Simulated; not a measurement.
# Data sheet: Ti2AlN (DFT)

Ti2AlN:
```
Ti2AlN
1.0
    2.96556     0.00000     0.00000
   -1.48278     2.56825     0.00000
    0.00000     0.00000    13.52140
Ti Al N
4 2 2
Direct
  0.33333   0.66667   0.08492
  0.66667   0.33333   0.91508
  0.66667   0.33333   0.58492
  0.33333   0.66667   0.41508
  0.33333   0.66667   0.75000
  0.66667   0.33333   0.25000
  0.00000   0.00000   0.00000
  0.00000   0.00000   0.50000
```

Space group P6_3/mmc (No. 194); conventional cell a = 2.966 Å, b = 2.966 Å, c = 13.521 Å, α = 90.00°, β = 90.00°, γ = 120.00°.

Method: the unnamed program at the PBEsol level (PAW). Geometry: relaxed at this level of theory. Other levels are named where they apply.

Cell and energy:

| Property | Result |
|---|---|
| Volume per atom | 12.87 Å³ |
| Density | 4.41 g/cm³ |
| Formation energy from the elements (no fitted shifts) | -1.28 eV/atom |

Electronic structure:

| Item | Result |
|---|---|
| Electronic character | metallic (no gap) |
| Density of states at the Fermi level | 0.49 states/eV per atom (mean over ±0.08 eV) |

Mechanics:

| Item | Result |
|---|---|
| Bulk modulus (Birch–Murnaghan fit) | 164 GPa |
| Pressure derivative B′ | 4.3 |
| Elastic constants (relaxed ions, GPa) | C11 = 328, C12 = 74.7, C13 = 93.3, C33 = 306, C44 = 136 |
| Mechanical stability | stable (all eigenvalues of C positive) |
| Hill bulk and shear moduli | 165 and 126 GPa |
| Young's modulus | 301 GPa |
| Poisson's ratio | 0.20 |
| Debye temperature from the elastic constants | 749 K |

Phonons:

| Property | Result |
|---|---|
| Highest zone-centre frequency | 76.5 meV |
| Zone-centre stability | no imaginary mode at Γ |

The first step of the workflow began from a Materials Project structure, measured or hypothetical; the Crystallography Open Database copy checked does not list it. Its standing as an ambient phase is unchecked. The PBEsol relaxation kept the symmetry of its start. No spin polarisation was allowed. As this level gives no gap, shear constants depend on the k-mesh and smearing (Fermi–Dirac, 0.1 eV here). As this level gives no gap, phonon frequencies hold no LO–TO term and depend on the k-mesh and smearing (Fermi–Dirac, 0.1 eV here). The references are the lowest solids computed at this level, not always the standard phases (solids in place of the gases).

Potentials: the earlier of the program's two PAW sets. The files were generated under PBE; for other functionals the program regenerates the frozen cores, and for LDA and PBEsol the local potential too.
